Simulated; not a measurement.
TiAl2O5 in space group Cmcm (No. 63; Pearson symbol oS32) at seven volumes, plane-wave PAW PBEsol, shape and atoms relaxed at each. One row is withheld.

```tsv
V (Å³/atom)	P (GPa)
9.249	?
9.554	13.46
9.859	6.22
10.164	-0.02
10.469	-5.33
10.774	-9.74
11.079	-13.11
```

Question: Fit the shown pressures and predict the withheld one.

Answer: Third-order Birch–Murnaghan: P = (3/2)B₀(x^(7/2) − x^(5/2))[1 + (3/4)(B′ − 4)(x − 1)] with x = (V₀/V)^(2/3). Least squares on the six rows gives V₀ = 10.160 Å³/atom, B₀ = 189.0 GPa, B′ = 4.95. At V = 9.249, x = 1.0646 and P = 22.42 GPa. The run itself gave 21.84 GPa.

The workflow started from a Materials Project entry (that database holds measured and hypothetical structures alike); the Crystallography Open Database copy checked does not list it. Whether it is the stable phase at ambient conditions was not checked. Symmetry was held in the PBEsol relaxation; whether a distortion lowers the energy is not shown. No spin polarisation was allowed.

Potentials: the later of the program's two PAW sets.
